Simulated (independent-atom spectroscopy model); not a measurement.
X-ray reflectivity of Ir / Al₂O₃ / V / InSb / SrTiO₃

Calculated: specular X-ray reflectivity by Parratt recursion with Névot-Croce roughness and Henke factors; no beam divergence or background; θ is the grazing angle of incidence, not 2θ. Photon energy 6930.3 eV; layers from the top.

```
 layer  density (g/cm³)  thickness (nm)  roughness of its top (nm)
    Ir            21.37            43.2                       0.63
 Al₂O₃             3.53            5.05                        0.7
     V              5.2            12.8                       0.52
  InSb             5.42            4.29                       0.15
SrTiO₃             5.12       substrate                       0.91
```

```
θ (°)  log₁₀ R
 0.07    -0.01
 0.09    -0.01
 0.11    -0.02
 0.13    -0.02
 0.15    -0.02
 0.17    -0.03
 0.19    -0.03
 0.21    -0.04
 0.23    -0.04
 0.25    -0.04
 0.27    -0.05
 0.29    -0.05
 0.31    -0.06
 0.33    -0.06
 0.35    -0.06
 0.37    -0.07
 0.39    -0.08
 0.41    -0.08
 0.43    -0.09
 0.45    -0.10
 0.47    -0.10
 0.49    -0.11
 0.51    -0.12
 0.53    -0.13
 0.55    -0.15
 0.57    -0.16
 0.59    -0.18
 0.61    -0.21
 0.63    -0.25
 0.65    -0.30
 0.67    -0.38
 0.69    -0.49
 0.71    -0.62
 0.73    -0.74
 0.75    -0.86
 0.77    -0.98
 0.79    -1.04
 0.81    -1.15
 0.83    -1.27
 0.85    -1.29
```

The reflectivity stays below one half from 0.67° on. Away from its ends the grid shows no minima deeper than 0.02 in log₁₀ R, and log₁₀ R is -1.3 at 0.85°. Above the critical angle this step would barely resolve the fastest fringes.
